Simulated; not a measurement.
An input:

Input:
```yaml
crystal:
  lattice:
    - [3.7566603048, 0.0, 0.0]
    - [0.0, 3.7566603048, 0.0]
    - [0.0, 0.0, 3.7566603048]
  atoms:
    - { symbol: Ca, position: [0.0, 0.0, 0.0] }
    - { symbol: Hg, position: [0.5, 0.5, 0.5] }
kpoints:
  mp_grid: { grid: [11, 11, 11] }
hamiltonian:
  xc: r2scan
  pseudopotentials: { kind: paw }
scf:
  occupations: { method: gaussian, width: 0.1 }
relax:
  f_tol: 0.01
  max_steps: 60
  cell: { stress_tol: 0.008 }
output: { eigenvalues: true }
```

Problem. How many symmetry operations and irreducible k-points will the run report?

Solution. 48 operations, 56 of 1331 k-points.

Problem. With a cutoff of 500 eV, how many plane waves at Γ?

Solution. 1357.

It took around 11 core-seconds (rough) on shared server cores.

Space group Pm-3m (CsCl type). The first step of the workflow began from a Materials Project structure, measured or hypothetical; the Crystallography Open Database copy checked does not list it. With Ca and Hg taken as one species the cell has the higher symmetry Im-3m, as in any CsCl-type crystal. Whether it is the stable phase at ambient conditions was not checked. Symmetry was held in the r²SCAN relaxation; its stability against distortions is not shown here. Spin–orbit coupling is left out wherever it is not named.

Potentials: the later of the program's two PAW sets.

The program is a plane-wave DFT code.
